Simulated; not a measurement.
Crystals of one structure type (wurtzite) and one family of elements, relaxed and computed with an electronic-structure code at the PBEsol level (PAW).

```
crystal  V (Å³/atom)  B₀ by P(V) fit (GPa)
-------  -----------  --------------------
BN              5.88                   385
BP             11.54                     ?
BAs            13.53                   141
AlP            20.46                  86.7
GaAs           22.64                  68.7
AlAs           22.84                  72.0
InP            25.37                  66.5
```

Question: Fit a straight line to ln B₀ against ln V and predict the withheld value.

Answer: Least squares on the 6 shown rows: ln B₀ = -1.23 × ln V + (8.138), with a scatter of 4 %. For BP this gives 169. The run itself gave 170, within the scatter.

Not the usual ambient phase: BN, wurtzite; BP, wurtzite; BAs, wurtzite; AlP, wurtzite; GaAs, wurtzite; AlAs, wurtzite; InP, wurtzite. All cells were relaxed under the symmetry of their starts (and spin orders); stability against distortions was not tested throughout. Scalar-relativistic: spin–orbit coupling is off unless named, which matters more the heavier the elements.

Potentials: the later of the program's two PAW sets.
